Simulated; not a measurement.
A starting guess for CaS:

```xyz
2
Lattice="0.0000 2.8451 2.8451 2.8451 0.0000 2.8451 2.8451 2.8451 0.0000" Properties=species:S:1:pos:R:3 pbc="T T T"
Ca     0.0000     0.0000     0.0000
S      2.8451     2.8451     2.8451
```

### Question
What pressure does plane-wave PAW PBE find here?

### Answer
0.7 GPa.

### Question
Cell and atoms are relaxed under the start's symmetry. What changes?

### Answer
The volume grows by 1.1 % and the energy changes by -1 meV/atom; space group Fm-3m. Structure at the end of this first relaxation, on a coarse k-mesh:
```xyz
2
Lattice="0.0000 2.8560 2.8560 2.8560 0.0000 2.8560 2.8560 2.8560 0.0000" Properties=species:S:1:pos:R:3 pbc="T T T"
Ca     0.0000     0.0000     0.0000
S      2.8560     2.8560     2.8560
```

The PBE relaxation kept the symmetry of its start.

Potentials: the later of the program's two PAW sets.
